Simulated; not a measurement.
hypothetical Ru (diamond)

```cif
data_Ru8
_chemical_formula_sum 'Ru8'
_space_group_name_H-M_alt 'Fd-3m :1'
_space_group_IT_number 227
_space_group_name_Hall 'F 4d 2 3 -1d'
_cell_length_a 5.39072
_cell_length_b 5.39072
_cell_length_c 5.39072
_cell_angle_alpha 90.000
_cell_angle_beta 90.000
_cell_angle_gamma 90.000
loop_
_atom_site_label
_atom_site_type_symbol
_atom_site_symmetry_multiplicity
_atom_site_Wyckoff_symbol
_atom_site_fract_x
_atom_site_fract_y
_atom_site_fract_z
_atom_site_occupancy
Ru1 Ru 8 a 0.00000 0.00000 0.00000 1
```
(The calculation used a cell of 2 atoms; values per cell refer to that cell.)

Tetragonal (Bain) path: ratio = (stretch along [001]) / (stretch normal to [001]), with the cubic cell at 1. The volume and the fractional atomic positions are held.

Computed with PBEsol (plane waves to 420 eV, PAW, scalar-relativistic). Energies are extrapolated to zero smearing. Meshes differ from point to point; differences under 0.01 eV/atom mean nothing. k meshes: 15×15×15, 16×16×16, 17×17×17. Ru is run without spin polarisation. Ru was placed on the diamond prototype; in this space group it isn't among the measured cells at hand, so it is a hypothetical phase, unless it forms under other conditions; the measured ambient cells at hand have space group No. 194. Ru was relaxed with its symmetry unable to fall. ΔE is measured from the cubic cell at ratio 1.

Give the computed ΔE (eV/atom) at ratio = 0.694, 0.763, 0.797, 0.831, 0.934, 1.003, 1.071, 1.140.


| ratio | ΔE (eV/atom) |
|---|---|
| 0.694 | 0.11 |
| 0.763 | 0.05 |
| 0.797 | 0.03 |
| 0.831 | 0.02 |
| 0.934 | 0.00 |
| 1.003 | 0.00 |
| 1.071 | 0.00 |
| 1.140 | 0.01 |

(A scan under strain: stresses follow from slopes of the energy per volume, elastic moduli from its curvatures.)
